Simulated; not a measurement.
# RbBi: what symmetry allows forces and stress to be

```
Rb Bi
1.0
     4.64160    0.09371   -0.05955
     0.09371    4.64160    0.05955
    -0.04905    0.04905    3.77896
Rb Bi
1 1
Cartesian
  2.2889 2.4464 1.9524
  0.0542 -0.0542 -0.0629
```

Method: DFT PBEsol, scalar-relativistic, plane waves, PAW.

Cutoff 420 eV; k points 8×8×10 on the computed 2-atom cell (Γ-centred); Gaussian smearing, width 0.10 eV; no spin polarisation.

This distorted cell has space group Cm, with 2 operations.

Task: Without a calculation: in which directions can each atom feel a force?

Result: A force must be left unchanged by every operation that keeps its atom in place, so it lies in the space that those operations leave fixed. Atoms that the group maps onto each other feel forces of one size.
```json
{"atom": "Rb1", "site symmetry": "m", "operations at the site": "2", "equivalent to atom": "1", "allowed force (Cartesian)": "in the plane normal to (0.71, 0.71, 0.00)"}
{"atom": "Bi2", "site symmetry": "m", "operations at the site": "2", "equivalent to atom": "2", "allowed force (Cartesian)": "in the plane normal to (0.71, 0.71, 0.00)"}
```

That leaves 4 independent force components of 6, tied by 2 conditions that the forces sum to zero, so 2 remain. A relaxation in this cell that keeps the symmetry moves the atoms in these directions alone.

Task: And the stress tensor?

Result: It must be invariant under the point group, which leaves 4 independent components: xx = yy. Further linear relations between components hold in this frame.

Task: Do the computed values obey this?

Result: Yes. Forces (eV/Å):
```
Rb1  0.208 -0.208 -0.108
Bi2 -0.208  0.208  0.109
```

Stress (GPa, compression positive, xx yy zz yz xz xy): 0.08 0.08 -2.83 -0.36 0.36 -0.90. The program imposes the same operations on density, forces and stress, so this confirms the analysis and is no independent test of the calculation.

Spin–orbit coupling is left out, which can shift energies with elements as heavy as these.

Run time: the PBEsol single point behind this (2 atoms in its input) needed 52 s (wall time) on one thread (processor not recorded). Command: `dft run input.yaml --threads 1 --pin off --max-ram 1331MiB --backend cpu --events-out ev --progress --plain --runs-dir out`. The program was a development build.
